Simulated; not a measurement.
The relaxed structure here is a generated cell of Si2Ni: the first start was made by placing the elements on the sites of a structure type, and the end was not matched to a known phase here, so it may be hypothetical. Known forms of Si2Ni include space group No. 225.

One stationary structure of Si$_{2}$Ni. The numbers are results of PBE (plane waves to 420 eV, PAW, scalar-relativistic), not measurements.

```cif
data_Ni2Si4
_chemical_formula_sum 'Si4 Ni2'
_space_group_name_H-M_alt 'P 1'
_space_group_IT_number 1
_cell_length_a 7.39994
_cell_length_b 7.39994
_cell_length_c 7.39994
_cell_angle_alpha 29.822
_cell_angle_beta 29.822
_cell_angle_gamma 29.822
loop_
_space_group_symop_operation_xyz
  'x, y, z'
loop_
_atom_site_label
_atom_site_type_symbol
_atom_site_fract_x
_atom_site_fract_y
_atom_site_fract_z
_atom_site_occupancy
Si1 Si 0.00419 0.00419 0.00419 1
Ni1 Ni 0.51370 0.51370 0.51370 1
Si2 Si 0.40548 0.40548 0.40548 1
Si3 Si 0.84370 0.84370 0.84370 1
Ni2 Ni 0.11379 0.11379 0.11379 1
Si4 Si 0.61915 0.61915 0.61915 1
```

Problem. Determine the symmetry and give the standard cell with its independent sites.

Solution. Space group R3m, hexagonal axes (No. 160); a = 3.8083 Å, b = 3.8083 Å, c = 21.1972 Å, α = 90.00°, β = 90.00°, γ = 120.00°

```
atom  site  symmetry       x       y       z
----  ----  --------  ------  ------  ------
Si      3a        3m  0.0000  0.0000  0.9958
Ni      3a        3m  0.0000  0.0000  0.4863
Si      3a        3m  0.0000  0.0000  0.5945
Si      3a        3m  0.0000  0.0000  0.1563
Ni      3a        3m  0.0000  0.0000  0.8862
Si      3a        3m  0.0000  0.0000  0.3809
```

Problem. Give the shortest distances between elements (the closest pairs, up to four, under 3.6 Å).

Solution. Ni–Si 2.20 Å; Si–Si 2.46 Å; Ni–Ni 2.61 Å.

```json
{
 "volume_per_atom": "14.79 Å³",
 "band_gap": "zero (metallic)",
 "Density of states at the Fermi level": "about 0.39 states/eV/atom (0.05 eV Fermi–Dirac broadening, 14×14×14 k-mesh)"
}
```

No spin polarisation in the result. A magnetic state may lie lower.

The run could not lose the symmetry of its start, so the end can be a saddle point.

It was reached from a disturbed copy of a Fm-3m (No. 225) cell (AFLOW prototype AB2_cF12_225_a_c (C1, as in CaF2)), against which it lies +0.22 eV/atom.
